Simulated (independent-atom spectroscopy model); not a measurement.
## X-ray reflectivity of Co / Al₂O₃

Model calculation of the specular X-ray reflectivity by Parratt recursion with Névot-Croce roughness and Henke factors; no beam divergence or background; θ is the grazing angle of incidence, not 2θ. Photon energy 8047.8 eV; layers from the top.

| layer | density (g/cm³) | thickness (nm) | roughness of its top (nm) |
| --- | --- | --- | --- |
| Co | 8.65 | 6.94 | 0.91 |
| Al₂O₃ | 3.95 | substrate | 0.96 |

(θ (°), log₁₀ R): (0.100, -0.04), (0.150, -0.06), (0.200, -0.08), (0.250, -0.12), (0.300, -0.26), (0.350, -0.43), (0.400, -0.62), (0.450, -0.83), (0.500, -1.09), (0.550, -1.40), (0.600, -1.75), (0.650, -2.17), (0.700, -2.64), (0.750, -3.03), (0.800, -3.11), (0.850, -3.05), (0.900, -3.02), (0.950, -3.05), (1.000, -3.15), (1.050, -3.30), (1.100, -3.50), (1.150, -3.74), (1.200, -4.05), (1.250, -4.40), (1.300, -4.77), (1.350, -5.02), (1.400, -5.06), (1.450, -5.02), (1.500, -5.02), (1.550, -5.08), (1.600, -5.18), (1.650, -5.33), (1.700, -5.53), (1.750, -5.78), (1.800, -6.07), (1.850, -6.40), (1.900, -6.74), (1.950, -7.03), (2.000, -7.18), (2.050, -7.23), (2.100, -7.27), (2.150, -7.35), (2.200, -7.47), (2.250, -7.64), (2.300, -7.85), (2.350, -8.10), (2.400, -8.38), (2.450, -8.70)

The reflectivity stays below one half from 0.35° on. Away from its ends the grid shows 2 minima deeper than 0.02 in log₁₀ R, and log₁₀ R is -8.7 at 2.45°.
